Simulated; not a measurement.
The rhombohedral ferroelectric perovskite form of BaTiO3, its low-temperature phase: R3m, hexagonal axes (No. 160), hR5; a = b = 5.680 Å, c = 6.994 Å, α = β = 90.00°, γ = 120.00°; Ba 3a (0.000, 0.000, 0.526); Ti 3a (0.000, 0.000, 0.040); O 9b (0.327, 0.163, 0.177). All values below come from r2SCAN (plane waves to 500 eV, PAW, scalar-relativistic). Element references, the lowest calculated here: Ti (P6/mmm, not the ambient form), O (C2/m, ferromagnetic, forced by one molecule a cell; α-O2 is antiferromagnetic), Ba (Im-3m); gases are represented by their molecular solids.

Total energies (eV/atom, σ → 0; comparable only within this code, potentials and settings):

| phase | E (eV/atom) |
|---|---|
| BaTiO3 (R3m) | -2036.795 |
| Ti (P6/mmm) | -2504.390 |
| O (C2/m) | -566.013 |
| Ba (Im-3m) | -5964.596 |
| TiO2 (I4₁/amd) | -1215.443 |

Q: What is the formation energy of this R3m form of BaTiO3 from the elements?

A: E_f = -2036.795 − [1 × (-5964.596) + 1 × (-2504.390) + 3 × (-566.013)] / 5 = -3.39 eV/atom (-16.9 eV per formula unit).

Other known forms of BaTiO3 include the tetragonal (No. 99) and cubic (No. 221) perovskites.

Static energies, no anion corrections, no zero-point energy. Values are rounded to 0.01 eV/atom. Not shown to be the ambient phase of their composition (a lower form may be missing, and a cell relaxed within its start's symmetry can be a saddle point): BaTiO3 (R3m). The compounds carry no spin polarisation.
